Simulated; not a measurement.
**Question.** Each is relaxed and computed with plane-wave PAW r²SCAN. Which is the only one with a gap?
A. ReB2, P6/mmm (Re on 1a, B on 2d)
B. Re2B, P4/nmm (Re on 2a, Re on 2c, B on 2c)
C. ZrB2, MoSi2 or CaC2 type
D. B2O3, P3_121 (B on 6c, O on 6c, O on 3a)

**Answer.** D, B2O3, P3_121 (B on 6c, O on 6c, O on 3a). B2O3: gap 7.35 eV (indirect); Re2B: metal; ZrB2: metal; ReB2: metal. Constructed cells (a structure type filled with these elements, in neither database checked): Re2B, P4/nmm (Re on 2a, Re on 2c, B on 2c); ZrB2, MoSi2 or CaC2 type; ReB2, P6/mmm (Re on 1a, B on 2d). Not the usual ambient phase: ZrB2, MoSi2 or CaC2 type. Standing as an ambient phase not checked: B2O3, P3_121 (B on 6c, O on 6c, O on 3a). All cells were relaxed under the symmetry of their starts (and spin orders); stability against distortions was not tested throughout. Rows with no word on spin ran without spin polarisation. Spin–orbit coupling is left out wherever it is not named.

Potentials: the earlier of the program's two PAW sets.
